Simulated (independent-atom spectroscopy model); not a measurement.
Simulated characterisation of ErSi

Density 7.906 g/cm³ (from a cell in the Crystallography Open Database); formula mass 195 g/mol; mass fractions Er 85.6 %, Si 14.4 %.

**Photoelectron survey.** Peak areas are calculated for a homogeneous solid (computed cross sections, dipole angular factors, TPP-2M paths, tabulated binding energies of the elements, no chemical shifts). The TPP-2M gap parameter is set to 0, which shortens the paths if the solid is an insulator. Listed are full shells bound by more than 14 eV, with kinetic energy above 150 eV and area above 1 % of the strongest (a doublet is listed only if both partners pass the cuts on binding and kinetic energy, and then whole if its stronger partner passes 1 %); Auger lines and the 2s levels of N, O and F are left out, and shallow levels are bands in real solids.

Conditions: photon energy 1486.7 eV, 54.7° between source and analyser.

Peaks as binding energy (eV) (assignment, relative intensity): 24.7 (Er 5p3/2, 4.9), 31.4 (Er 5p1/2, 2.4), 50.6 (Er 5s, 2.5), 99.2 (Si 2p3/2, 4.5), 99.8 (Si 2p1/2, 2.3), 149.7 (Si 2s, 7.7), 167.6 (Er 4d, 100.0), 320.2 (Er 4p3/2, 32.3), 366.2 (Er 4p1/2, 14.0), 449.8 (Er 4s, 11.2).

**X-ray fluorescence.** Calculated with the Sherman equation for a thick sample under monochromatic light: primary fluorescence only, ideal detector. Only a fixed set of main lines is modelled (Kα, Kβ; from Sc Lℓ, Lη, Lα, Lβ1-4,6,15, Lγ1-3; from Gd Mα and Mβ, which are rough), and Siegbahn partners within 80 eV are merged at their weighted mean. Lines under 1 keV or 0.3 % are left out.

Conditions: 30 keV photons, incidence 30°, take-off 60° from the surface.

```
energy (keV)  assignment  relative intensity  depth (μm)
       1.405    Er Mα1,2                 2.0        0.82
       6.151       Er Lℓ                 3.3         4.1
       6.944    Er Lα1,2               100.0         5.4
       7.058       Er Lη                 1.8         5.6
       7.745      Er Lβ4                23.1         6.8
       7.811      Er Lβ1                84.4         6.9
       7.909      Er Lβ6                 1.3         7.1
       7.939      Er Lβ3                33.1         7.2
       8.189   Er Lβ2,15                24.2         7.7
       9.088      Er Lγ1                 9.5         4.4
       9.412    Er Lγ2,3                 7.1         3.6
```

The depth is the 1/e sampling depth of each line in this geometry.

**Photon attenuation.** Mixture-rule values, computed from tabulated elemental coefficients (Elam et al. 2002): photoabsorption, coherent and incoherent scattering.

```tsv
hν (keV)	μ/ρ (cm²/g)	half-value layer (mm)	photo (%)	coherent (%)	incoherent (%)
1.86	4034	0.000217	99.8	0.2	0.0
8.048	121.3	0.00723	96.5	3.5	0.0
15	96.20	0.00911	97.6	2.3	0.1
37	8.861	0.0989	91.1	7.7	1.2
59.54	11.93	0.0735	96.3	2.7	0.9
80	5.580	0.157	94.4	3.6	2.0
122.1	1.878	0.467	89.1	5.2	5.7
140.5	1.319	0.665	86.3	5.7	8.0
511	0.1150	7.63	32.0	5.9	62.0
623	0.09345	9.38	24.6	5.0	70.4
```
